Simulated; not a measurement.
FeS$_{2}$:
```cif
data_Fe2S4
_chemical_formula_sum 'Fe2 S4'
_space_group_name_H-M_alt 'P 1'
_space_group_IT_number 1
_cell_length_a 4.43877
_cell_length_b 5.40953
_cell_length_c 3.38957
_cell_angle_alpha 90.000
_cell_angle_beta 90.000
_cell_angle_gamma 90.000
loop_
_space_group_symop_operation_xyz
  'x, y, z'
loop_
_atom_site_label
_atom_site_type_symbol
_atom_site_fract_x
_atom_site_fract_y
_atom_site_fract_z
_atom_site_occupancy
Fe1 Fe 0.00000 0.00000 0.00000 1
Fe2 Fe 0.50000 0.50000 0.50000 1
S1 S 0.20626 0.37517 0.00000 1
S2 S 0.70626 0.12483 0.50000 1
S3 S 0.29374 0.87517 0.50000 1
S4 S 0.79374 0.62483 0.00000 1
```

Relaxed with DFT-PBE with PAW potentials. Indices refer to the conventional cell of Pnnm, a = 4.4388 Å, b = 5.4095 Å, c = 3.3896 Å, α = 90.00°, β = 90.00°, γ = 90.00°.

**Question.** Simulate the powder diffraction pattern (neutron, λ = 1.5401 Å; lines above 1 %) up to 2θ = 90°.

**Answer.** Simulated powder pattern, neutron, λ = 1.5401 Å (kinematic, ideal powder, no thermal factors, coherent scattering alone; the 30 strongest lines at most, above 1 %, up to 2θ = 90°):

```tsv
2θ (°)	d (Å)	I/Imax (%)	hkl
25.94	3.431	74	(110)
31.10	2.872	22	(011)
33.08	2.705	30	(020)
33.22	2.694	80	(101)
37.24	2.411	16	(111)
38.95	2.310	15	(120)
40.60	2.219	4.9	(200)
47.59	1.909	62	(121)
52.01	1.756	100	(211)
53.34	1.716	26	(220)
54.05	1.695	32	(002)
54.90	1.671	31	(130)
57.86	1.592	46	(031)
60.90	1.520	33	(112)
61.85	1.498	6.9	(131)
64.85	1.436	19	(022)
65.31	1.427	33	(310)
68.60	1.366	12	(122)
69.20	1.356	5.4	(301)
73.07	1.294	13	(231)
78.88	1.212	30	(321)
79.16	1.209	21	(141)
79.38	1.206	30	(222)
80.67	1.190	36	(132)
83.64	1.155	32	(240)
84.63	1.144	6.6	(330)
87.88	1.110	11	(400)
88.25	1.106	4.4	(013)
89.38	1.095	18	(103)
89.72	1.092	45	(312)
```

Symmetry was held in the PBE relaxation. The workflow began spin-polarised and lost its moments.

Potentials: the later of the program's two PAW sets.
